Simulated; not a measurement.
MnS:
```
CELL_PARAMETERS angstrom
      1.84399     1.06463     5.98833
     -1.84399     1.06463     5.98833
      0.00000    -2.12926     5.98833
ATOMIC_POSITIONS crystal
  Mn 0.00000 0.00000 0.00000
  S  0.75000 0.75000 0.75000
  Mn 0.50000 0.50000 0.50000
  S  0.25000 0.25000 0.25000
```
Starting moments (μB, in the order of the atoms Mn S Mn S): 4.6 0.0 -4.6 0.0.

This is the HSE06-relaxed structure.

**Question.** All from HSE06 (plane waves, PAW), unless another level is named. Give the band gap.

**Answer.** 2.94 eV (indirect).

**Question.** Predict the smallest direct gap on the standard path.

**Answer.** 3.53 eV.

**Question.** What about the valence-band maximum?

**Answer.** at T.

**Question.** What about the conduction-band minimum?

**Answer.** at F (3 equivalent valleys).

Space group R-3m (nearly rock salt). The cell lies within 0.08 Å of space group Fm-3m (rock salt), so the lower symmetry may be a remainder of the relaxation or due to the spin order. The HSE06 relaxation kept the symmetry of its start, as lowered by the spin order. Magnetic state: antiferromagnetic, chosen from 3 collinear starts compared on coarse meshes with r²SCAN (ties went to the first, and starts can fall back to one state), not a proven ground state. Other orbital occupations within this spin state were not tried. The hybrid was solved on a coarse mesh, the path and, where they were found, the r²SCAN edge points; its band edges are the extreme levels among these. Point labels and valley counts follow the cell and symmetry of the run, lower than the named group.

Potentials: the later of the program's two PAW sets.
